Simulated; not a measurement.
Here is the system:

TiS2:
```yaml
crystal:
  lattice:
    - [3.31487, 0.00000, 0.00000]
    - [-1.65744, 2.87076, 0.00000]
    - [0.00000, 0.00000, 5.44224]
  atoms:
    - { symbol: Ti, position: [0.00000, 0.00000, 0.00000] }
    - { symbol: S, position: [0.33333, 0.66667, 0.26112] }
    - { symbol: S, position: [0.66667, 0.33333, 0.73888] }
```

This is the LDA-relaxed structure.

Question: All from DFT-LDA with PAW potentials, unless another level is named. Estimate the electronic character.

Answer: metallic (no gap).

Question: What about the density of states at the Fermi level?

Answer: 0.20 states/eV per atom (mean over ±0.08 eV).

Question: And the formation energy from the elements (no fitted shifts)?

Answer: -1.40 eV/atom.

Space group P-3m1 (CdI2 type). The cell was relaxed with LDA under the symmetry of its start. No spin polarisation was allowed. A crystal of weakly bound layers computed without a dispersion correction: the cell and the soft elastic constants depend strongly on that. The references are the lowest solids computed at this level, not always the standard phases.

Potentials: the later of the program's two PAW sets.
